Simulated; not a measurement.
Data:

HfSi2:
```cif
data_Hf4Si8
_chemical_formula_sum 'Si8 Hf4'
_space_group_name_H-M_alt 'Cmcm'
_space_group_IT_number 63
_space_group_name_Hall '-C 2c 2'
_cell_length_a 3.65801
_cell_length_b 14.57694
_cell_length_c 3.64219
_cell_angle_alpha 90.000
_cell_angle_beta 90.000
_cell_angle_gamma 90.000
loop_
_space_group_symop_operation_xyz
  'x, y, z'
  '-x, -y, -z'
  '-x, -y, z+1/2'
  'x, y, -z+1/2'
  'x, -y, -z'
  '-x, y, z'
  '-x, y, -z+1/2'
  'x, -y, z+1/2'
  'x+1/2, y+1/2, z'
  '-x+1/2, -y+1/2, -z'
  '-x+1/2, -y+1/2, z+1/2'
  'x+1/2, y+1/2, -z+1/2'
  'x+1/2, -y+1/2, -z'
  '-x+1/2, y+1/2, z'
  '-x+1/2, y+1/2, -z+1/2'
  'x+1/2, -y+1/2, z+1/2'
loop_
_atom_site_label
_atom_site_type_symbol
_atom_site_symmetry_multiplicity
_atom_site_Wyckoff_symbol
_atom_site_fract_x
_atom_site_fract_y
_atom_site_fract_z
_atom_site_occupancy
Si1 Si 4 c 0.00000 0.05325 0.25000 1
Si2 Si 4 c 0.00000 0.24981 0.75000 1
Hf1 Hf 4 c 0.00000 0.39433 0.25000 1
```
(The calculation used a cell of 6 atoms; values per cell refer to that cell.)

This is the r²SCAN-relaxed structure.

Question: All from r²SCAN in a plane-wave PAW code, unless another level is named. Estimate the electronic character.

Answer: metallic (no gap).

Question: And the formation energy from the elements (no fitted shifts)?

Answer: -0.56 eV/atom.

Question: Next, the density of states at the Fermi level?

Answer: 0.20 states/eV per atom (mean over ±0.08 eV).

The cell was relaxed with r²SCAN under the symmetry of its start. No spin polarisation was allowed. The references are the lowest solids computed at this level, not always the standard phases. Spin–orbit coupling is left out wherever it is not named.

Potentials: the later of the program's two PAW sets.
